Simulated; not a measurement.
# ZnCdO2: stable or not

The structure comes from a generated guess, relaxed at this level; another structure or a mixture of phases may lie lower.

Computed with DFT PBE, scalar-relativistic, plane waves, PAW. Settings of the last relaxation (8-atom cell): 420 eV, 6×6×10 k points, Gaussian smearing of 0.01 eV, no spin polarisation.

Space group Cmmm (No. 65). a = 8.042 Å, b = 8.815 Å, c = 3.417 Å, α = 90.00°, β = 90.00°, γ = 90.00°
| atom | site | symmetry | x | y | z |
| --- | --- | --- | --- | --- | --- |
| Zn | 4h | 2mm | 0.8222 | 0.0000 | 0.5000 |
| Cd | 4i | m2m | 0.5000 | 0.1853 | 0.0000 |
| O | 4j | m2m | 0.5000 | 0.3377 | 0.5000 |
| O | 4g | 2mm | 0.3054 | 0.0000 | 0.0000 |

Energies over the elements count from the elements' standard structures at the same level (O₂ as a molecule), with no fitted energy shifts.

Problem. These tests were run: energy against the elements; phonons on a 1×1×2 q mesh; elastic tensor. What do they show?

Solution.

```csv
test,result
energy against the elements,−1.182 eV/atom
phonons on a 1×1×2 q mesh,"no imaginary mode on the mesh, but the interpolation dips to 36i cm⁻¹ between its points"
elastic tensor,least eigenvalue 16 GPa
```

It fails none of these tests outright. Other phases of the system weren't compared here, so this isn't yet thermodynamic stability. Undecided within the accuracy: phonons on a 1×1×2 q mesh.

The run for the phonons used a 6×6×10 k mesh. The run for the elastic tensor used a 6×6×10 k mesh.

Wall times, where recorded: PBE single point (8 atoms), 2.4 s; PBE cell relaxation (8 atoms), 16 s; PBE phonon run, 5.9 min; PBE elastic-constant run (8 atoms), 9.7 min. They ran on 4 threads of Arm Neoverse V2. Launch command: `dft run input.yaml --threads 4 --pin off --max-ram 8192MiB --backend cpu --events-out ev --progress --plain --runs-dir out`. The times give a sense of scale, and aren't a controlled comparison. The hosts were shared with other jobs. The program was a development build.
